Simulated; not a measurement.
Does relaxation matter for the field gradients of Bi2Se3?

Start: a Materials Project structure (computed, not necessarily an observed phase).

```yaml
crystal:
  lattice:
    - [2.09568, 1.20994, 9.97623]
    - [-2.09568, 1.20994, 9.97623]
    - [0.00000, -2.41989, 9.97623]
  atoms:
    - { symbol: Bi, position: [0.39843, 0.39843, 0.39843] }
    - { symbol: Bi, position: [0.60157, 0.60157, 0.60157] }
    - { symbol: Se, position: [0.00000, 0.00000, 0.00000] }
    - { symbol: Se, position: [0.21571, 0.21571, 0.21571] }
    - { symbol: Se, position: [0.78429, 0.78429, 0.78429] }
```

Atoms are numbered from 1 in the order listed; like atoms form one site, named after its first atom.

The numbers come from a DFT calculation (PBE, plane waves and PAW, scalar-relativistic, 420 eV cutoff, Γ-centred 8×8×8 k-points, Fermi–Dirac smearing 0.02 eV).

The largest force at the start is 0.071 eV/Å. Relaxing the ions at fixed cell moves them by 0.018 Å at most (atom 4, Se) and 0.013 Å rms. End positions:

```
CELL_PARAMETERS angstrom
2.09568 1.20994 9.97623
-2.09568 1.20994 9.97623
0.00000 -2.41989 9.97623
ATOMIC_POSITIONS crystal
Bi 0.39818 0.39818 0.39818
Bi 0.60182 0.60182 0.60182
Se 0.00000 0.00000 0.00000
Se 0.21632 0.21632 0.21632
Se 0.78368 0.78368 0.78368
```

```tsv
site	atom	moved (Å)	first shell before	first shell after	V_zz before (10²¹ V/m²)	η before
Bi	1	0.008	6 Se at 2.89–3.11 Å	6 Se at 2.88–3.10 Å	0.38	0.00
Se3	3	0.000	6 Bi at 3.11 Å	6 Bi at 3.10 Å	7.29	0.00
Se4	4	0.018	3 Bi at 2.89 Å	3 Bi at 2.88 Å	-2.66	0.00
```

Task: How do the gradients change?

Result: 

```json
{"site": "Bi", "atom": "1", "V_zz after": "0.36", "η after": "0.00", "change of V_zz": "-0.02"}
{"site": "Se3", "atom": "3", "V_zz after": "7.04", "η after": "0.00", "change of V_zz": "-0.25"}
{"site": "Se4", "atom": "4", "V_zz after": "-3.13", "η after": "0.00", "change of V_zz": "-0.47"}
```

The largest change of V_zz is on Se4, from -2.66 to -3.13. In per cent, |V_zz| changes by -4 to +18 on Se (all sites that start above 0.5).

Spin–orbit coupling is left out, which by the program's warning shifts gradients at and beside heavy atoms such as Bi by some per cent, and by up to a factor of two. With a gap of 0.4 eV on this mesh, small gradients can still move by 0.1 × 10²¹ V/m² or more as the k-mesh gets denser.

Of two timed runs behind this (inputs of 5 atoms), the shorter needed 8.2 s of wall time and the longer 13 s, on 4 threads of Intel Xeon 6975P-C (Granite Rapids). Launch command: `dft run input.yaml --threads 4 --pin off --max-ram 8192MiB --backend cpu --events-out ev --progress --plain --runs-dir out`. The hosts were shared with other jobs. The program was a development build.
